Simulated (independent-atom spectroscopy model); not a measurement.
## SrCd₁₁: electron backscattering and penetration

Material: SrCd₁₁, density 7.909 g/cm³ (from a DFT-relaxed cell). Monte Carlo simulation with 6000 electron tracks, free-atom Dirac elastic cross sections and the Joy-Luo stopping power; no straggling, secondaries or channelling.

Input settings:

```yaml
task: "sem"
elements: ["Sr", "Cd"]
counts: [1, 11]
density: 7.909   # g/cm^3
beam_energy: [15, 30, 50]   # keV
tilt: 0   # deg
```

Beam tilt 0° from the normal.

```tsv
beam (keV)	backscatter coefficient	mean exit energy / beam energy	depth holding 99 % of tracks (nm)	median deposition depth (nm)	radius holding 90 % of exits (nm)
15	0.39	0.73	750	230	410
30	0.41	0.73	2300	690	1200
50	0.40	0.74	5400	1600	3000
```

Run: 2.7 s of CPU time on 1 thread of Intel(R) Xeon(R) Processor @ 2.60GHz (shared host), peak memory 0.87 GiB.
